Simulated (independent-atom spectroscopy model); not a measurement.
**DySiPt₂: electron backscattering and penetration**

Material: DySiPt₂, density 13.857 g/cm³ (from a DFT-relaxed cell). Monte Carlo simulation with 6000 electron tracks, free-atom Dirac elastic cross sections and the Joy-Luo stopping power; no straggling, secondaries or channelling.

Beam tilt 0° from the normal.

```
beam (keV)  backscatter coefficient  mean exit energy / beam energy  depth holding 99 % of tracks (nm)  median deposition depth (nm)  radius holding 90 % of exits (nm)
        15                     0.45                            0.77                                460                           130                                230
        20                     0.45                            0.76                                730                           210                                380
        50                     0.48                            0.78                               3100                           880                               1500
```

Run: 2.6 s of CPU time on 1 thread of Intel(R) Xeon(R) Processor @ 2.60GHz (shared host), peak memory 0.87 GiB.
